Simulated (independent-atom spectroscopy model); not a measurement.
# X-ray reflectivity of ZrO₂ / MgO

Model calculation of the specular X-ray reflectivity by Parratt recursion with Névot-Croce roughness and Henke factors; no beam divergence or background; θ is the grazing angle of incidence, not 2θ. Photon energy 17479.3 eV; layers from the top.

```
layer  density (g/cm³)  thickness (nm)  roughness of its top (nm)
 ZrO₂             5.02            1.88                       0.28
  MgO             3.58       substrate                        0.6
```

```csv
θ (°),log₁₀ R
0.1,-0.01
0.15,-1.02
0.2,-1.72
0.25,-2.14
0.3,-2.46
0.35,-2.73
0.4,-2.96
0.45,-3.17
0.5,-3.37
0.55,-3.56
0.6,-3.75
0.65,-3.92
0.7,-4.10
0.75,-4.26
0.8,-4.43
0.85,-4.58
0.9,-4.72
0.95,-4.86
1,-4.98
1.05,-5.10
1.1,-5.22
1.15,-5.32
1.2,-5.43
1.25,-5.53
1.3,-5.64
1.35,-5.74
1.4,-5.85
1.45,-5.95
1.5,-6.06
1.55,-6.17
1.6,-6.27
1.65,-6.38
1.7,-6.49
1.75,-6.60
1.8,-6.70
1.85,-6.81
1.9,-6.92
1.95,-7.03
2,-7.14
2.05,-7.24
2.1,-7.35
2.15,-7.46
2.2,-7.57
2.25,-7.69
2.3,-7.80
2.35,-7.91
2.4,-8.02
2.45,-8.14
2.5,-8.25
2.55,-8.37
2.6,-8.49
2.65,-8.61
2.7,-8.73
2.75,-8.85
2.8,-8.97
```

The reflectivity stays below one half from 0.15° on. Away from its ends the grid shows no minima deeper than 0.02 in log₁₀ R, and log₁₀ R is -9.0 at 2.8°.
